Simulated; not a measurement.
A geometry of NiSb away from equilibrium: the start of the relaxation of a generated trial cell of NiSb in the AFLOW prototype AB_tP4_129_c_c (B11, as in TiCu). Calculation: PBEsol (plane waves to 420 eV, PAW, scalar-relativistic). Γ-centred k-mesh 10×10×5 on the run's cell (coarser than for final values), Fermi–Dirac smearing 0.05 eV.

```xyz
4
Lattice="3.2921 0.0000 0.0000 0.0000 3.2921 0.0000 0.0000 0.0000 6.2717" Properties=species:S:1:pos:R:3 pbc="T T T"
Ni     1.6461     0.0000     4.0766
Ni     0.0000     1.6461     2.1951
Sb     1.6461     0.0000     0.6272
Sb     0.0000     1.6461     5.6445
```
Spin-polarised start, with parallel moments on Ni.

Question: What forces act on the atoms (eV/Å)?

Answer: 
| atom | Fx | Fy | Fz |
|---|---|---|---|
| Ni1 | 0.00 | 0.00 | -0.26 |
| Ni2 | 0.00 | 0.00 | 0.26 |
| Sb3 | 0.00 | 0.00 | 6.24 |
| Sb4 | 0.00 | 0.00 | -6.24 |

Question: What is the pressure?

Answer: +16.3 GPa, compression positive.

No spin polarisation in the result: the starting moments vanished. A magnetic state may lie lower. Without a van der Waals term the distances between weakly bound units are poorly fixed.

The run could not lose the symmetry of its start: the end is stationary, and may be a saddle point rather than a minimum.

The end of the path is a generated cell of NiSb: the first start was made by placing the elements on the sites of a structure type, and the end was not matched to a known phase here, so it may be hypothetical.
